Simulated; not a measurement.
Ag2O:
```yaml
crystal:
  lattice:
    - [4.75658, 0.00000, 0.00000]
    - [0.00000, 4.75658, 0.00000]
    - [0.00000, 0.00000, 4.75658]
  atoms:
    - { symbol: Ag, position: [0.75000, 0.75000, 0.75000] }
    - { symbol: Ag, position: [0.75000, 0.25000, 0.25000] }
    - { symbol: Ag, position: [0.25000, 0.25000, 0.75000] }
    - { symbol: Ag, position: [0.25000, 0.75000, 0.25000] }
    - { symbol: O, position: [0.00000, 0.00000, 0.00000] }
    - { symbol: O, position: [0.50000, 0.50000, 0.50000] }
```

The unnamed program at the r²SCAN level (PAW) gives a gap of 0.24 eV without spin–orbit coupling, maximum at Γ, minimum at Γ.

### Question
What happens when spin–orbit coupling is switched on?

### Answer
The gap drops by 0.14 eV, to 0.10 eV; maximum at Γ, minimum at Γ.

### Question
Give the electron effective mass with spin–orbit coupling.

### Answer
0.53 mₑ (isotropic).

### Question
Give the hole effective mass with spin–orbit coupling.

### Answer
0.51 mₑ (isotropic).

Space group Pn-3m. The r²SCAN relaxation kept the symmetry of its start; of distortions, only those at the zone centre were tested. The run is not spin-polarised.

Potentials: the later of the program's two PAW sets.
